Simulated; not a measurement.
Input file of a DFT run on CmPb with the program:

```yaml
crystal:
  lattice:
    - [2.3372287707, -5.9286173911, 0.0]
    - [2.3372287707, 5.9286173911, 0.0]
    - [0.0, 0.0, 4.5153877793]
  atoms:
    - { symbol: Cm, position: [0.8727156595, 0.1272843405, 0.25], spin: 7.0 }
    - { symbol: Cm, position: [0.1272843405, 0.8727156595, 0.75], spin: -7.0 }
    - { symbol: Pb, position: [0.5995018981, 0.4004981019, 0.25] }
    - { symbol: Pb, position: [0.4004981019, 0.5995018981, 0.75] }
basis:
  ecutwfc: 420
  ecutrho_ratio: 4
kpoints:
  mp_grid: { grid: [8, 8, 8] }
hamiltonian:
  xc: pbe
scf:
  occupations: { method: gaussian, width: 0.05 }
output:
  forces: true
  stress: true
  eigenvalues: true
  populations: true
magnetization:
  spin_polarized: true
```

Launched as:
```sh
dft run input.yaml --threads 2 --pin off --max-ram 2662MiB --backend cpu --events-out ev --progress --plain --runs-dir out
```

This is a trial structure made by placing the elements on a prototype's sites, so it needn't be the stable form.

**Question.** Before reading the output: what should come out?

**Answer.** Pressure 0.0 GPa, gap on the mesh zero (metallic), site spin moments Cm 6.85, -6.85 μB, largest force component 0.087 eV/Å (PBE, scalar-relativistic).

The output:

```
Pseudopotentials: kind: paw
Pseudopotential: Cm, paw, valence charge 18, recommended cutoff 420 eV (normal), Cm.paw
Pseudopotential: Pb, paw, valence charge 14, recommended cutoff 420 eV (normal), Pb.paw
Crystal: 4 atoms, lattice volume = 125.135 Å³
Basis set: ecut = 420 eV, 2439 PW (Γ), exchange–correlation on 90×90×64 points (8 copies of the dense FFT grid, shifted against one another)
Bands: 47, of which v1, the nominal top of the filled ones, is band 32 counted from 1 (31 counted from 0)
Symmetry: 4 space group operations
Space group: Amm2 (ITA 38), of the structure as read, at distance tolerance 5.0e-5 Å
Magnetic group: BNS 63.460 (UNI 558), of the structure as read, at distance tolerance 5.0e-5 Å
k-points: 105 of 512 (time reversal used)
Initial density: superposition of atomic densities (chi_scale 0.1, normalization cell, long waves kept (reshape's long-wave potential 0.01 eV rms))
Starting moments: Σ|m| = 14 μB on 2 of 4 sites
Starting magnetic order: antiferromagnet; an inversion exchanges its spin sublattices: spin-degenerate at every k-point
Initial wavefunctions: pseudopotential atomic-orbital guess
Functional: x = pbe(κ = 0.804, μ = 0.21951), c = pbe(β = 0.06672)
```

```
SCF iter   1: F=—  HF=-56205.634837 eV  |F-HF|=—  |Δ(HF+E_count)|=         —  Δρ=3.16e-2 (↑3.16e-2 ↓3.16e-2)  dr2=1.14e1  dr2_m=2.33e-2  M= 0.000 μB ∫|m|=14.382 μB
Mixer restart at iter 1: flushing history
SCF iter   2: F=—  HF=-56204.059968 eV  |F-HF|=—  |Δ(HF+E_count)|=    1.57e0  Δρ=2.05e-2 (↑2.05e-2 ↓2.05e-2)  dr2=5.46e0  dr2_m=5.10e-3  M=0.000 μB ∫|m|=14.291 μB
SCF iter   3: F=—  HF=-56202.677407 eV  |F-HF|=—  |Δ(HF+E_count)|=    1.38e0  Δρ=5.70e-3 (↑5.70e-3 ↓5.70e-3)  dr2=3.02e-1  dr2_m=3.86e-3  M=0.000 μB ∫|m|=14.168 μB
SCF iter   4: F=—  HF=-56202.605614 eV  |F-HF|=—  |Δ(HF+E_count)|=   7.18e-2  Δρ=2.52e-3 (↑2.52e-3 ↓2.52e-3)  dr2=2.29e-2  dr2_m=7.12e-4  M=0.000 μB ∫|m|=14.196 μB
SCF iter   5: F=—  HF=-56202.636159 eV  |F-HF|=—  |Δ(HF+E_count)|=   3.05e-2  Δρ=1.81e-3 (↑1.81e-3 ↓1.81e-3)  dr2=7.45e-3  dr2_m=2.31e-3  M= 0.000 μB ∫|m|=14.257 μB
SCF iter   6: F=—  HF=-56202.651449 eV  |F-HF|=—  |Δ(HF+E_count)|=   1.53e-2  Δρ=4.07e-4 (↑4.07e-4 ↓4.06e-4)  dr2=7.82e-4  dr2_m=6.34e-5  M=0.000 μB ∫|m|=14.343 μB
SCF iter   7: F=—  HF=-56202.651426 eV  |F-HF|=—  |Δ(HF+E_count)|=   2.31e-5  Δρ=1.15e-4 (↑1.14e-4 ↓1.15e-4)  dr2=7.74e-5  dr2_m=4.62e-6  M= 0.000 μB ∫|m|=14.345 μB
SCF iter   8: F=—  HF=-56202.651415 eV  |F-HF|=—  |Δ(HF+E_count)|=   1.10e-5  Δρ=3.54e-5 (↑3.52e-5 ↓3.54e-5)  dr2=6.09e-6  dr2_m=3.35e-7  M=0.000 μB ∫|m|=14.347 μB
SCF iter   9: F=—  HF=-56202.651419 eV  |F-HF|=—  |Δ(HF+E_count)|=   3.90e-6  Δρ=7.07e-6 (↑7.07e-6 ↓6.06e-6)  dr2=5.66e-7  dr2_m=3.64e-9  M= 0.000 μB ∫|m|=14.346 μB
SCF iter  10: F=—  HF=-56202.651418 eV  |F-HF|=—  |Δ(HF+E_count)|=   4.35e-8  Δρ=5.05e-6 (↑3.90e-6 ↓5.05e-6)  dr2=1.31e-7  dr2_m=2.51e-9  M= 0.000 μB ∫|m|=14.346 μB
SCF iter  11: F=-56202.651418 eV  HF=-56202.651418 eV  |F-HF|=2.45e-8  |Δ(HF+E_count)|=   1.32e-8  Δρ=1.97e-6 (↑1.96e-6 ↓1.97e-6)  dr2=2.97e-8  dr2_m=1.86e-10  M=0.000 μB ∫|m|=14.346 μB
```

```
SCF 1 converged in 11 iterations: F = -56202.651418 eV  dr2 = 2.97e-8
SCF converged after 11 iterations
Magnetization: 0.0000 μB (32.0000 up, 32.0000 down)
Absolute magnetization: 14.3511 μB (∫|ρ↑−ρ↓|, with the PAW one-centre terms)
Per-site moments (μB) at R_I (Å): [(6.84758, 1.33632), (-6.84755, 1.33632), (0.01451, 1.33632), (-0.01451, 1.33632)]
Free energy (F): -56202.651418 eV
E sigma→0 (E₀):  -56202.649163 eV
Entropy (-TS):   -0.004512 eV (-1.128 meV/atom)
Fermi energy:    12.646100 eV
--- Forces (eV/Å), atoms counted from 1 ---
  atom   1  Cm     0.00000000     0.08671560     0.00000000
  atom   2  Cm     0.00000000    -0.08671879     0.00000000
  atom   3  Pb     0.00000000    -0.05341084     0.00000000
  atom   4  Pb     0.00000000     0.05341346     0.00000000
--- Stress (GPa, compression-positive) ---
        0.077593       0.000000       0.000000
        0.000000       0.161287       0.000000
        0.000000       0.000000      -0.307125
  P = ⅓ Tr σ = -0.0227 GPa (-0.227 kbar)
--- Löwdin populations: 4 sites ---
  site symbol       q [e]    m [muB]
     0     Cm     17.7981     7.1828
     1     Cm     17.7982    -7.1828
     2     Pb     14.1414     0.0325
     3     Pb     14.1414    -0.0325
```

Total energies depend on the potentials used, so only differences within one code and one set of settings carry meaning.

Without a U the 5f levels of Cm lie too near the Fermi level, so their share of the states there, and what hangs on it, is overstated. Scalar-relativistic only: spin–orbit splittings of the heavy atoms' levels are missing. The program warned that another magnetic order may lie lower. Site moments are of spin, integrated over atomic spheres.

Cost: of two timed runs behind this (inputs of 4 atoms), the shorter took 3 min of wall time and the longer 6.6 min, on 2 threads (processor not recorded). For example: PBE single point, 3 min. The program was a development build.
